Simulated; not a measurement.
**Relaxing Al5Sn3**

Level of theory: DFT r2SCAN, scalar-relativistic, plane waves, PAW. Run with 500 eV cutoff, 8×8×4 k-mesh, Gaussian smearing of 0.10 eV, no spin polarisation.

What was changed in Ti3Al5: Ti → Sn on all its sites, cell and atoms relaxed.

Command:

```bash
dft run input.yaml --threads 2 --pin off --max-ram 5120MiB --backend cpu --events-out ev --progress --plain --runs-dir out
```

Input:

```yaml
crystal:
  lattice:
    - [4.2651029154, 0.0, 0.0]
    - [0.0, 4.2651029154, 0.0]
    - [0.0, 0.0, 9.0030239158]
  atoms:
    - { symbol: Sn, position: [0.0, 0.0, 0.5] }
    - { symbol: Sn, position: [0.5, 0.5, 0.0] }
    - { symbol: Sn, position: [0.5, 0.5, 0.5] }
    - { symbol: Al, position: [0.0, 0.5, 0.2360836839] }
    - { symbol: Al, position: [0.0, 0.5, 0.7639163161] }
    - { symbol: Al, position: [0.5, 0.0, 0.2360836839] }
    - { symbol: Al, position: [0.5, 0.0, 0.7639163161] }
    - { symbol: Al, position: [0.0, 0.0, 0.0] }
basis:
  ecutwfc: 500
kpoints:
  mp_grid: { grid: [8, 8, 4] }
hamiltonian:
  xc: r2scan
scf:
  occupations: { method: gaussian, width: 0.1 }
output:
  forces: true
  stress: true
  eigenvalues: true
  write_density: true
  write_potential: true
  elf: true
  volumetric_format: npy
relax:
  adjacent_minimum: "off"
  f_tol: 0.01
  max_steps: 60
  cell: { stress_tol: 0.1 }
```

F is the free energy. Steps run on the plane waves of an earlier cell, but the last one, and at times one on the way, on a freshly chosen basis, so a repeated geometry can differ a little in energy.

Steps:

```tsv
step	F − F(1) (eV)	largest force component (eV/Å)	V (Å³/atom)	P (GPa)
1	0.0000	0.013	20.472	0.28
2	-0.0010	0.004	20.617	-0.13
3	-0.0013	0.000	20.581	-0.02
4	-0.0013	0.000	20.581	-0.02
```

Relaxed structure:

```yaml
crystal:
  lattice:
    - [4.27945, 0.00000, 0.00000]
    - [0.00000, 4.27945, 0.00000]
    - [0.00000, 0.00000, 8.99021]
  atoms:
    - { symbol: Sn, position: [0.00000, 0.00000, 0.50000] }
    - { symbol: Sn, position: [0.50000, 0.50000, 0.00000] }
    - { symbol: Sn, position: [0.50000, 0.50000, 0.50000] }
    - { symbol: Al, position: [0.00000, 0.50000, 0.23558] }
    - { symbol: Al, position: [0.00000, 0.50000, 0.76442] }
    - { symbol: Al, position: [0.50000, 0.00000, 0.23558] }
    - { symbol: Al, position: [0.50000, 0.00000, 0.76442] }
    - { symbol: Al, position: [0.00000, 0.00000, 0.00000] }
```

The structure is tetragonal, space group P4/mmm (No. 123). The conventional cell has a = 4.279 Å, b = 4.279 Å, c = 8.990 Å, α = 90.00°, β = 90.00°, γ = 90.00°. Sn (site symmetry 4/mmm) is surrounded by 4 Sn at 3.03 Å and 8 Al at 3.20 Å. Sn (site symmetry 4/mmm) is surrounded by 12 Al at 3.01 to 3.03 Å. Around Sn (site symmetry 4/mmm) lie 4 Sn at 3.03 Å and 8 Al at 3.20 Å. Around Al (site symmetry 2mm) lie 6 Sn at 3.01 to 3.20 Å and 6 Al at 3.01 to 3.03 Å. Al (site symmetry 4/mmm) is surrounded by 8 Al at 3.01 Å and 4 Sn at 3.03 Å.

The run converged. Time: 2.4 min on 2 threads of Intel(R) Xeon(R) Processor @ 2.50GHz (Skylake/Cascade Lake) (shared host), peak memory 0.9 GiB.